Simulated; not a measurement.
With r²SCAN in a plane-wave PAW code, ZrO₂ in the orthorhombic phase (Pbca; Zr on 8c, O on 8c, O on 8c) relaxes to a = 5.099 Å, b = 10.090 Å, c = 5.270 Å. O on 8c has 3 nearest neighbours from 2.05 Å (trigonal planar). Against the elements it lies at -3.70 eV/atom, with no fitted shifts.

The Kohn–Sham gap is 4.28 eV (indirect). HSE06 on the same cell gives 5.39 eV. Gap from r²SCAN with spin–orbit coupling: 4.28 eV. The electron mass is 0.91, 1.1, 11 mₑ (principal values). The hole mass is 1.1, 3.1, 3.4 mₑ (principal values).

An equation-of-state fit gives a bulk modulus of 217 GPa. Bader charges are Zr +2.69, O -1.35 to -1.34 e.

The first step of the workflow began from a Materials Project structure, measured or hypothetical; the Crystallography Open Database copy checked does not list it. It is not the phase usual at ambient conditions (space group No. 14). The cell was relaxed with r²SCAN under the symmetry of its start; whether a distortion lowers the energy is not shown. No spin polarisation was allowed. The references are the lowest solids computed at this level, not always the standard phases (solids in place of the gases). Scalar-relativistic: spin–orbit coupling is off unless named, which matters more the heavier the elements.

Potentials: the earlier of the program's two PAW sets. The files were generated under PBE; for other functionals the program regenerates the frozen cores, and for LDA and PBEsol the local potential too.
